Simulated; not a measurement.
An input:

Input:
```yaml
crystal:
  lattice:
    - [2.9847198364, 1.723228801, 3.929512994]
    - [-2.9847198364, 1.723228801, 3.929512994]
    - [0.0, -3.4464576019, 3.929512994]
  atoms:
    - { symbol: B, position: [0.1838247369, 0.7175406693, 0.1838247369] }
    - { symbol: B, position: [0.8161752631, 0.2824593307, 0.8161752631] }
    - { symbol: B, position: [0.1838247369, 0.1838247369, 0.7175406693] }
    - { symbol: B, position: [0.8161752631, 0.8161752631, 0.2824593307] }
    - { symbol: B, position: [0.7175406693, 0.1838247369, 0.1838247369] }
    - { symbol: B, position: [0.2824593307, 0.8161752631, 0.8161752631] }
    - { symbol: B, position: [0.0132400264, 0.3262332968, 0.0132400264] }
    - { symbol: B, position: [0.9867599736, 0.6737667032, 0.9867599736] }
    - { symbol: B, position: [0.0132400264, 0.0132400264, 0.3262332968] }
    - { symbol: B, position: [0.9867599736, 0.9867599736, 0.6737667032] }
    - { symbol: B, position: [0.3262332968, 0.0132400264, 0.0132400264] }
    - { symbol: B, position: [0.6737667032, 0.9867599736, 0.9867599736] }
    - { symbol: P, position: [0.4050461552, 0.4050461552, 0.4050461552] }
    - { symbol: P, position: [0.5949538448, 0.5949538448, 0.5949538448] }
kpoints:
  mp_grid: { grid: [6, 6, 6] }
  band_path:
    path:
      - [[0.0, 0.0, 0.0], [0.5, 0.5, 0.5], [0.7051247293, 0.2948752707, 0.5]]  # Γ-T-H_2
      - [[0.5, -0.2948752707, 0.2948752707], [0.5, 0.0, 0.0], [0.0, 0.0, 0.0], [0.3974376354, -0.3974376354, 0.0]]  # H_0-L-Γ-S_0
      - [[0.6025623646, 0.0, 0.3974376354], [0.5, 0.0, 0.5], [0.0, 0.0, 0.0]]  # S_2-F-Γ
      - [VBM, CBM]
    npoints: 9
basis: { xc_grid: 2 }
hamiltonian:
  xc: pbesol
  pseudopotentials: { paw: { folder: ./paw }, kind: paw }
scf:
  n_extra_bands: 28
  convergence: { dr2_threshold: 0.0000000001 }
  occupations: { method: fixed }
checkpoint: { write: static.run }
output:
  forces: true
  stress: true
  eigenvalues: true
  cutoff_correction: 700 eV
  dos:
    e_range: [-15.0, 12.0]
    de: 0.05
    nscf_kmesh: { grid: [9, 9, 9] }
    projected: { site_lists: { cell: [B, P] } }
```

How many symmetry operations and irreducible k-points will the run report?

12 operations, 32 of 216 k-points.

With a cutoff of 420 eV, how many plane waves at Γ?

2365.

It took around 40 core-seconds (rough) on shared server cores.

Space group R-3m. The first step of the workflow began from a Materials Project structure, measured or hypothetical; the Crystallography Open Database copy checked does not list it. Whether it is the stable phase at ambient conditions was not checked. Symmetry was held in the PBEsol relaxation; whether a distortion lowers the energy is not shown.

Potentials: the earlier of the program's two PAW sets. The files were generated under PBE; for other functionals the program regenerates the frozen cores, and for LDA and PBEsol the local potential too.

The program is a plane-wave DFT code.
